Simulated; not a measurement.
**Ba6LiNb2IrCl2O12: field gradients at two levels of theory**

Cell: a Materials Project structure (computed, not necessarily an observed phase).

Space group P3m1 (No. 156); a = 5.9568, c = 15.5582 Å, γ = 120.00°.

| site | Wyckoff | site symmetry | x | y | z |
| --- | --- | --- | --- | --- | --- |
| Ba1 | 1a | 3m. | 0.0000 | 0.0000 | 0.3633 |
| Ba2 | 1a | 3m. | 0.0000 | 0.0000 | 0.7890 |
| Ba3 | 1b | 3m. | 0.3333 | 0.6667 | 0.6356 |
| Ba4 | 1b | 3m. | 0.3333 | 0.6667 | 0.8911 |
| Ba5 | 1a | 3m. | 0.0000 | 0.0000 | 0.0665 |
| Ba6 | 1b | 3m. | 0.3333 | 0.6667 | 0.2328 |
| Li | 1b | 3m. | 0.3333 | 0.6667 | 0.0632 |
| Nb8 | 1c | 3m. | 0.6667 | 0.3333 | 0.8179 |
| Nb9 | 1c | 3m. | 0.6667 | 0.3333 | 0.1835 |
| Ir | 1c | 3m. | 0.6667 | 0.3333 | 0.0009 |
| Cl11 | 1b | 3m. | 0.3333 | 0.6667 | 0.4288 |
| Cl12 | 1a | 3m. | 0.0000 | 0.0000 | 0.5808 |
| O13 | 3d | .m. | 0.8192 | 0.6384 | 0.9131 |
| O14 | 3d | .m. | 0.9950 | 0.4975 | 0.7579 |
| O15 | 3d | .m. | 0.8279 | 0.6557 | 0.2453 |
| O18 | 3d | .m. | 0.5086 | 0.0172 | 0.0883 |

One atom of each set is listed.

First run. The numbers come from a DFT calculation (PBE, plane waves and PAW, scalar-relativistic, 420 eV cutoff, Γ-centred 5×5×2 k-points, Fermi–Dirac smearing 0.02 eV).

```csv
site,V_zz (10²¹ V/m²),η
Ba1,-15.67,0.00
Ba2,-1.59,0.00
Ba3,-15.97,0.00
Ba4,12.75,0.00
Ba5,4.55,0.00
Ba6,7.41,0.00
Li,0.79,0.00
Nb8,1.58,0.00
Nb9,0.23,0.00
Ir,9.10,0.00
O13,7.93,0.24
O14,-2.05,0.78
O15,-2.22,0.87
O18,7.99,0.37
```

Second run. The same atoms and settings, except that the gradients are read without the response of the frozen cores to their surroundings (frozen_core: stored), which the first run includes.

Problem. What does the second run give?

Solution. 

```tsv
site	V_zz	η	change of V_zz
Ba1	-15.21	0.00	+0.46
Ba2	-1.48	0.00	+0.11
Ba3	-15.61	0.00	+0.36
Ba4	12.36	0.00	-0.39
Ba5	4.48	0.00	-0.07
Ba6	6.99	0.00	-0.42
Li	0.79	0.00	0.00
Nb8	1.73	0.00	+0.15
Nb9	0.41	0.00	+0.18
Ir	4.42	0.00	-4.68
O13	8.12	0.24	+0.19
O14	-2.09	0.77	-0.04
O15	-2.26	0.86	-0.04
O18	8.18	0.37	+0.19
```

The largest change of V_zz is on Ir, from 9.10 to 4.42. In per cent, |V_zz| changes by -7 to -2 on Ba, 0 on Li, +10 on Nb, -51 on Ir, +2 on O (all sites that start above 0.5). The table leaves out 2 of the 16 sites, with |V_zz| up to 0.35; their tensors move by 0.05 at most along any direction. The statements above cover all sites.

The largest force is 0.4 eV/Å, so the atoms aren't at the calculated equilibrium and relaxing them would move these values. Spin–orbit coupling is left out, which by the program's warning shifts gradients at and beside heavy atoms such as Ir by some per cent, and by up to a factor of two.
For the first run: With these PAW files V_zz is typically within 2 to 3 % of all-electron values, but misses above 10 % occur on Li.

Two timed runs behind this (inputs of 24 atoms) took 2.1 min of wall time each, on one thread of Arm Neoverse V1. Launch command: `dft run input.yaml --threads 1 --pin off --max-ram 2560MiB --backend cpu --events-out ev --progress --plain --runs-dir out`. The hosts were shared with other jobs. The program was a development build.
